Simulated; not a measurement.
Here is the system:

TiO2:
Space group P4₂/mnm (No. 136); a = b = 4.6432 Å, c = 2.9639 Å, α = β = γ = 90.00°

| atom | site | symmetry | x | y | z |
|---|---|---|---|---|---|
| Ti | 2a | m.mm | 0.0000 | 0.0000 | 0.0000 |
| O | 4f | m.2m | 0.3051 | 0.3051 | 0.0000 |

This is the PBE-relaxed structure.

Q: All from DFT-PBE with PAW potentials, unless another level is named. Predict the formation energy from the elements (no fitted shifts).

A: -2997 meV/atom.

Q: And the weight of the conduction-edge state by species (Voronoi cells)?

A: Ti 86 %, O 14 %.

Q: Give the weight of the valence-edge state by species (Voronoi cells).

A: O 95 %, Ti 5 %.

Space group P4_2/mnm (rutile). The cell was relaxed with PBE under the symmetry of its start. At this level the phase is dynamically unstable (imaginary phonons). The run is not spin-polarised. The references are the lowest solids computed at this level, not always the standard phases (solids in place of the gases).

Potentials: the later of the program's two PAW sets.
